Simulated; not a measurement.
# Is this HfH₃ structure stable?

It was reached by relaxing an invented guess, and it needn't be the stable form of this composition.

These are results of DFT PBE, scalar-relativistic, plane waves, PAW, not measurements. Settings of the last relaxation (8-atom cell): 420 eV, 12×12×12 k points, Gaussian smearing of 0.10 eV, no spin polarisation.

```cif
data_structure
_symmetry_space_group_name_H-M 'Cmcm'
_symmetry_Int_Tables_number 63
_cell_length_a 3.3957
_cell_length_b 11.4528
_cell_length_c 3.3605
_cell_angle_alpha 90.000
_cell_angle_beta 90.000
_cell_angle_gamma 90.000
_cell_volume 130.69
loop_
_atom_site_label
_atom_site_type_symbol
_atom_site_symmetry_multiplicity
_atom_site_Wyckoff_symbol
_atom_site_fract_x
_atom_site_fract_y
_atom_site_fract_z
_atom_site_occupancy
Hf1 Hf 4 c 0.00000 0.36007 0.25000 1
H1 H 4 c 0.50000 0.04480 0.25000 1
H2 H 4 c 0.00000 0.25530 0.75000 1
H3 H 4 c 0.50000 0.43278 0.25000 1
```

Formation energies are uncorrected and refer to the elements' standard structures at the same level (H₂ as a molecule).

**Question.** These tests were run: energy against the elements; phonons on a 2×2×2 q mesh. What do they show?

**Answer.**

| test | result |
| --- | --- |
| energy against the elements | −0.31 eV/atom |
| phonons on a 2×2×2 q mesh | no imaginary mode on the mesh |

It fails none of these tests. Other phases of the system weren't compared here, so this isn't yet thermodynamic stability.

Spin–orbit coupling, which can matter for Hf, is left out. With hydrogen, zero-point motion can shift formation energies by some tens of meV/atom. The run for the phonons used a 12×12×12 k mesh and Fermi–Dirac smearing of 0.15 eV.

Wall-clock times, where recorded: PBE single point (8 atoms), 1.9 s; PBE cell relaxation (8 atoms), 21 s; PBE phonon run, 38 min. They ran on 4 threads of Arm Neoverse V1. Launch command: `dft run input.yaml --threads 4 --pin off --max-ram 8192MiB --backend cpu --events-out ev --progress --plain --runs-dir out`. The times give a sense of scale, and aren't a controlled comparison. The hosts were shared, and the program was a development build.
